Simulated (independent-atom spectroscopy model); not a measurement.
Calculated: specular X-ray reflectivity by Parratt recursion with Névot-Croce roughness and Henke factors; no beam divergence or background; θ is the grazing angle of incidence, not 2θ. Photon energy 8047.8 eV (λ = 1.5406 Å).

**Question.** A film of Ag lies on Si (density 2.33 g/cm³, roughness 0.1 nm). What thickness, density and surface roughness give this curve?

(θ (°), log₁₀ R): (0.100, -0.02), (0.150, -0.03), (0.200, -0.04), (0.250, -0.06), (0.300, -0.08), (0.350, -0.12), (0.400, -0.20), (0.450, -0.40), (0.500, -1.00), (0.550, -2.00), (0.600, -1.41), (0.650, -1.42), (0.700, -1.78), (0.750, -2.72), (0.800, -3.09), (0.850, -2.33), (0.900, -2.23), (0.950, -2.41), (1.000, -2.90), (1.050, -3.98), (1.100, -3.39), (1.150, -2.98), (1.200, -2.93), (1.250, -3.10), (1.300, -3.47), (1.350, -3.91), (1.400, -3.76), (1.450, -3.53), (1.500, -3.49), (1.550, -3.60), (1.600, -3.81), (1.650, -4.02), (1.700, -4.03), (1.750, -3.95), (1.800, -3.92), (1.850, -3.98), (1.900, -4.10), (1.950, -4.21), (2.000, -4.25), (2.050, -4.25), (2.100, -4.26), (2.150, -4.29), (2.200, -4.36), (2.250, -4.42), (2.300, -4.47), (2.350, -4.50), (2.400, -4.52), (2.450, -4.55), (2.500, -4.59), (2.550, -4.64), (2.600, -4.68), (2.650, -4.71), (2.700, -4.74), (2.750, -4.77), (2.800, -4.81), (2.850, -4.84), (2.900, -4.87), (2.950, -4.91), (3.000, -4.94), (3.050, -4.97)

**Answer.** The curve was made with thickness 13.7 nm, density 10.25 g/cm³ and roughness 0.89 nm. In a fit the fringe spacing fixes the thickness, the fringe contrast, and the critical angle where the film's is the higher one, the density, and the decay at high angle the roughness. Three successive clear minima on this grid, from 1.05° to 1.7°, give λ/(2Δsin θ) ≈ 14 nm without a refraction correction.
